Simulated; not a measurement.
Level of theory: DFT PBE, scalar-relativistic, plane waves, PAW. Settings: cutoff 420 eV, Γ-centred meshes spaced at most about 0.3 Å⁻¹, and about 0.25 Å⁻¹ or finer for metals (2π included), Gaussian smearing. Collinear spin in cells that started with moments and kept them past the coarse steps, no spin elsewhere.

All energies are static (0 K, no zero-point motion).

Compare these two cells of ZrTiS4, each relaxed at this level.

A. (no spin)

```xyz
6
Lattice="0.0000 3.6809 3.6809 3.6809 0.0000 3.6809 3.6809 3.6809 0.0000" Properties=species:S:1:pos:R:3 pbc="T T T"
Zr    0.0000    0.0000    0.0000
Ti    1.8404    1.8404    1.8404
S     2.7617    4.6001    2.7617
S     2.7617    2.7617    4.6001
S     4.6001    4.6001    4.6001
S     4.6001    2.7617    2.7617
```

B. (site moments under 0.1 μB)

```xyz
6
Lattice="4.3443 0.0000 0.0000 -2.1721 3.7622 0.0000 0.0000 0.0000 6.0708" Properties=species:S:1:pos:R:3 pbc="T T T"
Zr    0.0000    0.0000    3.0354
Ti    0.0000    0.0000    0.0000
S     0.0000    2.5082    4.5732
S     0.0000    2.5082    1.4976
S     2.1721    1.2541    4.5732
S     2.1721    1.2541    1.4976
```

Task: Which would you expect to be lower, and how large is the difference?

Result: B is lower, by 0.69 eV/atom. A has space group F-43m (No. 216), 16.6 Å³/atom and no gap on its mesh; B has space group P6/mmm (No. 191), 16.5 Å³/atom and no gap. Counting S atoms around Ti and Zr (those within 1.25 times the shortest such distance or 1.15 times the sum of covalent radii, 1.27 where that leaves under three), A and B both have Zr 12, Ti 12. Both come from invented guesses.

Cells relaxed within their symmetry can be saddle points.

Time and hardware: of two of the runs behind this (PBE cell relaxation; inputs of 6 atoms), the shorter took 1.8 min of wall time and the longer 6.6 min, on one thread of AMD EPYC (Zen 3). Launch command: `dft run input.yaml --threads 1 --pin off --max-ram 2560MiB --backend cpu --events-out ev --progress --plain --runs-dir out`. The hosts were shared, and the program was a development build.
